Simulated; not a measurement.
CsSnBr₃ (cubic perovskite), relaxed and computed with several functionals (plane waves, PAW).

```json
[
 {"functional": "PBE", "a (Å)": "…", "gap (eV)": "…", "B₀ by P(V) fit (GPa)": "…"},
 {"functional": "LDA", "a (Å)": "5.654", "B₀ by P(V) fit (GPa)": "26.0"},
 {"functional": "HSE06", "a (Å)": "5.872", "gap (eV)": "1.03", "B₀ by P(V) fit (GPa)": "20.7"},
 {"functional": "PBEsol", "a (Å)": "5.753", "B₀ by P(V) fit (GPa)": "22.2"}
]
```

Question: What belongs in the gaps?

Answer: 
- PBE, a (Å): 5.887
- PBE, gap (eV): 0.63
- PBE, B₀ by P(V) fit (GPa): 19.2

All cells were relaxed under the symmetry of their starts (and spin orders); stability against distortions was not tested throughout. Scalar-relativistic: spin–orbit coupling is off unless named, which matters more the heavier the elements.

Potentials: the later of the program's two PAW sets.

The program is a plane-wave DFT code.
